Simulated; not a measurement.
Structure search for InP₂

Method: DFT PBE, scalar-relativistic, plane waves, PAW. All cells share a 420 eV cutoff and Γ-centred k meshes spaced at most about 0.3 Å⁻¹ (about 0.25 or finer for metals, 2π included). No spin polarisation.

Energies over the elements count from the elements' standard structures at the same level, with no fitted energy shifts. The references include black phosphorus.

Temperature and zero-point effects are left out. The comparison covers the computed candidates alone. For metals, differences of a few meV/atom aren't resolved. Kohn–Sham gaps at this level usually fall short of measured ones. In R-3m, C2/m, P-6m2 an odd number of electrons in the primitive cell allows no gap without spin; a larger cell or a magnetic state could open one. The reference form of P is held partly by dispersion forces, which this level lacks.

Invented guesses were relaxed alike, and ends that match in structure were merged. ΔE counts from the first row. Coordination counts P atoms around In (those within 1.25 times the shortest such distance or 1.15 times the sum of covalent radii; a plus sign parts nearer from farther groups; the shortest distance is added where it is long for a bond). The ends were matched against large subsets of the Crystallography Open Database and the Materials Project, so a missing match doesn't prove that a structure is unreported.

```
#                                        reached from                type and space group  atoms  Å³/atom     coordination  ΔE (meV/atom)  gap on mesh (eV)  in databases
1       4-, 6-connected net, elements by coordination                      R-3m (No. 166)      3     23.4             In 6              0              0.00      no match
2                   random cell with space group P222                       Pmmm (No. 47)      6     25.5             In 4             12              0.00      no match
3  a relaxed cell, shaken at random and relaxed again                          Cm (No. 8)      6     24.0           In 4+2             23              0.60      no match
4       5-, 6-connected net, elements by coordination                       C2/m (No. 12)      3     22.7             In 6             26              0.00      no match
5       4-, 6-connected net, elements by coordination                     P-6m2 (No. 187)      3     23.3             In 6             80              0.00      no match
6       3-, 6-connected net, elements by coordination                  I4_1/amd (No. 141)      6     23.6  In 4 from 3.2 Å            161              0.00      no match
7                      beta-cristobalite type (Fd-3m)  beta-cristobalite, Fd-3m (No. 227)      6     63.9             In 4           1456              0.00      no match
```

The lowest: Space group R-3m (No. 166), trigonal, a = 4.092 Å, c = 14.511 Å. Around In lie 6 P at 2.73 Å; P has 1 P at 2.09 Å and 3 In at 2.73 Å. Its energy over the elements is +0.04 eV/atom. It can't be a ground state, since the elements alone are lower. An observed structure of this formula, if there is one, may be missing.

```yaml
crystal:
  lattice:
    - [2.04607, 1.18130, 4.83713]
    - [-2.04607, 1.18130, 4.83713]
    - [0.00000, -2.36259, 4.83713]
  atoms:
    - { symbol: In, position: [0.00000, 0.00000, 0.00000] }
    - { symbol: P, position: [0.42809, 0.42809, 0.42809] }
    - { symbol: P, position: [0.57191, 0.57191, 0.57191] }
```

The second: Space group Pmmm (No. 47), orthorhombic, a = 4.044 Å, b = 5.443 Å, c = 6.946 Å. In is surrounded by 4 P at 2.74 Å and 1 In at 2.85 Å; around P lie 2 P at 2.20–2.27 Å and 2 In at 2.74 Å. Counting P atoms around In, the first has In 6 and the second has In 4. The first holds P–P pairs (shortest 2.09 Å); the second holds P–P units of three or more atoms (shortest 2.20 Å). Cells relaxed within their symmetry can be saddle points. Some candidate types were left out of the draw beforehand, so a known form may be missing.
